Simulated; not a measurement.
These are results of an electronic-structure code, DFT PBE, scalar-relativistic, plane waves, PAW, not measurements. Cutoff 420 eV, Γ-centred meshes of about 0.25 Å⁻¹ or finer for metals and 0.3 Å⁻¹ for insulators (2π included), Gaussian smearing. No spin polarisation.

A search for Nb₂Te₅ relaxed 29 candidates briefly (structure types from databases with the species swapped, cells proposed by chemical analogy and random cells on Wyckoff sites, of up to 14 atoms) and refined the best few, then tested the leader with random kicks.

The zero of energy is the elements' standard structures at the same level; no fitted shifts are applied.

Task: Which structure came out lowest?

Result: Space group P2_1/m (No. 11), monoclinic, a = 6.368 Å, b = 3.725 Å, c = 18.179 Å, β = 92.4°. Nb on its first site has 6 Te at 2.80–2.83 Å; around Nb on its second site lie 6 Te at 2.81–2.83 Å; around Te on its first site lie 3 Nb at 2.82–2.83 Å; around Te on its second site lie 3 Nb at 2.80–2.82 Å; around Te on its third site lie 3 Nb at 2.81–2.83 Å; 2 more sites not described. It came from a cell proposed by chemical analogy (P-3m1), after a further fall when its atoms were moved at random. Its energy over the elements is −0.32 eV/atom, and it has no gap on the mesh. Its phonons weren't computed.

```xyz
14
Lattice="6.3678 0.0000 0.0000 0.0000 3.7246 0.0000 -0.7680 0.0000 18.1630" Properties=species:S:1:pos:R:3 pbc="T T T"
Nb    1.2371    0.9312   12.6776
Nb    4.4221    2.7935   12.6484
Nb    4.3627    2.7935    5.4854
Nb    1.1777    0.9312    5.5146
Te    0.1780    2.7935   14.5168
Te    3.3701    0.9312   14.4887
Te    5.4711    0.9312   10.8251
Te    2.2791    2.7935   10.8344
Te    5.4217    0.9312    3.6462
Te    2.2297    2.7935    3.6743
Te    0.1287    2.7935    7.3379
Te    3.3206    0.9312    7.3286
Te    2.5034    0.9312    0.7924
Te    3.0964    2.7935   17.3706
```

It is the lowest that this search found, not a proven ground state; larger cells weren't tried, and a mixture of other phases may lie lower. No dispersion correction is applied, so the spacing and binding between layers, chains or molecules are poorly described. Spin–orbit coupling, which can matter for Te, is left out. The reference form of Te is held partly by dispersion forces, which this level lacks. The runs of the search kept here took about 250 CPU minutes on Intel(R) Xeon(R) 6975P-C (Granite Rapids), a shared host. Some types were kept out of the candidates beforehand, so the set may lack a known form.
